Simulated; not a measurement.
Here is the system:

Te2Ru:
```yaml
crystal:
  lattice:
    - [5.33371, 0.00000, 0.00000]
    - [0.00000, 6.44102, 0.00000]
    - [0.00000, 0.00000, 4.03924]
  atoms:
    - { symbol: Te, position: [0.21963, 0.36710, 0.00000] }
    - { symbol: Te, position: [0.78037, 0.63290, 0.00000] }
    - { symbol: Te, position: [0.71963, 0.13290, 0.50000] }
    - { symbol: Te, position: [0.28037, 0.86710, 0.50000] }
    - { symbol: Ru, position: [0.00000, 0.00000, 0.00000] }
    - { symbol: Ru, position: [0.50000, 0.50000, 0.50000] }
```

This is the r²SCAN-relaxed structure. x, y and z are the axes in which the lattice vectors are written.

All from DFT-r²SCAN with PAW potentials, unless another level is named. Estimate the band gap.

0.52 eV (indirect).

What about the formation energy from the elements (no fitted shifts)?

-0.40 eV/atom.

What about the smallest direct gap on the standard path?

1.26 eV.

Predict the valence-band maximum.

on the Γ–X line, 71 % of the way from Γ (k = 0.354, 0.000, 0.000 in fractions of the reciprocal vectors).

Space group Pnnm. The first step of the workflow began from a Materials Project structure, measured or hypothetical; the Crystallography Open Database files this formula in space group No. 58, but the cells were not matched. Its standing as an ambient phase is unchecked. The cell was relaxed with r²SCAN under the symmetry of its start; whether a distortion lowers the energy is not shown. No spin polarisation was allowed. The references are the lowest solids computed at this level, not always the standard phases. Scalar-relativistic: spin–orbit coupling is off unless named, which matters more the heavier the elements.

Potentials: the later of the program's two PAW sets.
